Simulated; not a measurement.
Here is the system:

GaN:
Space group P6₃mc (No. 186); a = b = 3.152 Å, c = 5.138 Å, α = β = 90.00°, γ = 120.00°

| atom | site | symmetry | x | y | z |
|---|---|---|---|---|---|
| Ga | 2b | 3m. | 0.6667 | 0.3333 | 0.4993 |
| N | 2b | 3m. | 0.3333 | 0.6667 | 0.3757 |

This is the LDA-relaxed structure.

Problem. All from plane-wave PAW LDA, unless another level is named. Predict the electronic dielectric constant ε∞ (DFPT).

Solution. 5.62 (xx = yy), 5.85 (zz).

Problem. Predict the Born charges (a third of the trace).

Solution. Ga +2.63, N -2.63 e.

Space group P6_3mc (wurtzite). The LDA relaxation kept the symmetry of its start; phonons on a q-mesh show no instability. Spin–orbit coupling is left out wherever it is not named.

Potentials: the earlier of the program's two PAW sets. The files were generated under PBE; for other functionals the program regenerates the frozen cores, and for LDA and PBEsol the local potential too.
